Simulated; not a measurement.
NdTlS$_{2}$:
```
CELL_PARAMETERS angstrom
      2.07585     1.19849     7.41876
     -2.07585     1.19849     7.41876
      0.00000    -2.39698     7.41876
ATOMIC_POSITIONS crystal
  Nd 0.00000 0.00000 0.00000
  Tl 0.50000 0.50000 0.50000
  S  0.73427 0.73427 0.73427
  S  0.26573 0.26573 0.26573
```
The run is spin-polarised, in the one order tried: ferromagnetic.

Relaxed with r²SCAN+D4. The run started spin-polarised and ended ferromagnetic.

Give charges and volumes of the independent atoms from Bader basins, DFT-r²SCAN+D4 with PAW potentials.



```
atom  Bader charge (e)  Bader volume (Å³)
----  ----------------  -----------------
Nd1              +1.85               19.1
Tl2              +0.61               31.0
S3               -1.23               30.3
```

Space group R-3m. The first step of the workflow began from a Materials Project structure, measured or hypothetical; the Crystallography Open Database copy checked does not list it. Whether it is the stable phase at ambient conditions was not checked. Symmetry was held in the r²SCAN+D4 relaxation; whether a distortion lowers the energy is not shown. The final state is ferromagnetic, the only order run, not a proven ground state. The cell computed holds one magnetic atom, so no antiferromagnetic order was within reach. The 4f shell is in the valence, and the state reached may lie above the lowest one. Other orbital occupations within this spin state were not tried. No Hubbard U is applied. Spin–orbit coupling is left out wherever it is not named.

Potentials: the later of the program's two PAW sets.
